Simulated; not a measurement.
MoSe₂ (2H-MoS2 type, space group P6_3/mmc)

Space group P6₃/mmc (No. 194); a = b = 3.3049 Å, c = 13.0914 Å, α = β = 90.00°, γ = 120.00°

| atom | site | symmetry | x | y | z |
|---|---|---|---|---|---|
| Mo | 2c | -6m2 | 0.3333 | 0.6667 | 0.2500 |
| Se | 4f | 3m. | 0.6667 | 0.3333 | 0.1234 |

This relaxed cell (volume V₀) is scaled evenly in all directions, its shape held. The atoms relax within the cell's symmetry.

All values below come from r2SCAN+rVV10 (plane waves to 500 eV, PAW, scalar-relativistic). k mesh 11×11×3 (Γ-centred), Fermi-Dirac smearing 0.05 eV. E stands for the smeared free energy. Stress and pressure are positive under compression. With the shape held, the modulus is that of even scaling; a crystal free to change shape is softer. MoSe2 is run without spin polarisation. MoSe2 was relaxed with its symmetry unable to fall. The PAW data are the program's earlier set. The zero of ΔE is the relaxed starting cell.

```csv
V/V₀,ΔE (kJ/mol of atoms),P (GPa)
0.940,1.54,4.36
0.950,1.05,3.54
0.960,0.66,2.75
0.970,0.36,2.00
0.980,0.16,1.32
0.990,0.04,0.63
1.000,0.00,0.00
1.010,0.04,-0.60
1.020,0.15,-1.15
1.030,0.33,-1.71
1.040,0.57,-2.23
1.050,0.88,-2.71
1.060,1.25,-3.18
```

Summary:

The pressure at the smallest volume is 4.36 GPa, the energy cost of the largest compression comes out as 15.9 meV/atom and the energy cost of the largest expansion is 12.9 meV/atom. The bulk modulus at fixed cell shape B₀ (third-order Birch-Murnaghan fit) comes out as 61.7 GPa. The pressure derivative B₀′ (fit) is 4.4 and the equilibrium volume of the fit is 20.64 Å³/atom. The pressure for 5 % compression (fit) is 3.5 GPa.

The 13 points together took roughly 20 core-minutes.

(A scan under strain: stresses follow from slopes of the energy per volume, elastic moduli from its curvatures.)
